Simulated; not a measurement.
**NaCaCeBiO6: field gradients at two levels of theory**

Cell: a computed structure from the Materials Project (it need not be an observed phase), taken as it stands.

```cif
data_NaCaCeBiO6
_symmetry_space_group_name_H-M 'P-4n2'
_symmetry_Int_Tables_number 118
_cell_length_a 5.8961
_cell_length_b 5.8961
_cell_length_c 8.6422
_cell_angle_alpha 90.000
_cell_angle_beta 90.000
_cell_angle_gamma 90.000
loop_
_atom_site_label
_atom_site_type_symbol
_atom_site_symmetry_multiplicity
_atom_site_Wyckoff_symbol
_atom_site_fract_x
_atom_site_fract_y
_atom_site_fract_z
Na Na 2 d 0.5000 0.0000 0.2500
Ca Ca 2 c 0.0000 0.5000 0.2500
Ce Ce 2 b 0.0000 0.0000 0.5000
Bi Bi 2 a 0.0000 0.0000 0.0000
O9 O 4 e 0.0000 0.0000 0.2453
O13 O 8 i 0.3213 0.1664 0.9835
```

One atom of each set is listed.

First run. The numbers come from a DFT calculation (PBE, plane waves and PAW, scalar-relativistic, 420 eV cutoff, Γ-centred 4×4×3 k-points, Fermi–Dirac smearing 0.02 eV).

| site | V_zz (10²¹ V/m²) | η |
| --- | --- | --- |
| Na | -0.80 | 0.91 |
| Ca | 6.07 | 0.58 |
| Ce | 1.17 | 0.00 |
| Bi | -0.98 | 0.00 |
| O9 | 8.17 | 0.35 |
| O13 | 9.16 | 0.26 |

Second run. The same atoms and settings, except that the functional is r2SCAN and the cutoff is 500 eV.

Question: What does the second run give?

Answer: 

```csv
site,V_zz,η,change of V_zz
Na,-0.83,0.94,-0.03
Ca,6.20,0.58,+0.13
Ce,0.84,0.00,-0.33
Bi,-1.03,0.00,-0.05
O9,8.25,0.36,+0.08
O13,9.41,0.26,+0.25
```

The largest change of V_zz is on Ce, from 1.17 to 0.84. In per cent, |V_zz| changes by +4 on Na, +2 on Ca, -28 on Ce, +5 on Bi, +1 to +3 on O (all sites that start above 0.5).

Spin–orbit coupling is left out, which by the program's warning shifts gradients at and beside heavy atoms such as Bi by some per cent, and by up to a factor of two.
For the second run: At this cell the principal stresses reach 5 GPa in size with r2SCAN, which can matter for small gradients. The largest force is 0.5 eV/Å, so the atoms aren't at the calculated equilibrium and relaxing them would move these values.

Of two timed runs behind this (inputs of 20 atoms), the shorter needed 41 s of wall time and the longer 2.5 min, on 2 threads of Arm Neoverse V1. Launch command: `dft run input.yaml --threads 2 --pin off --max-ram 5120MiB --backend cpu --events-out ev --progress --plain --runs-dir out`. The hosts were shared, and the program was a development build.
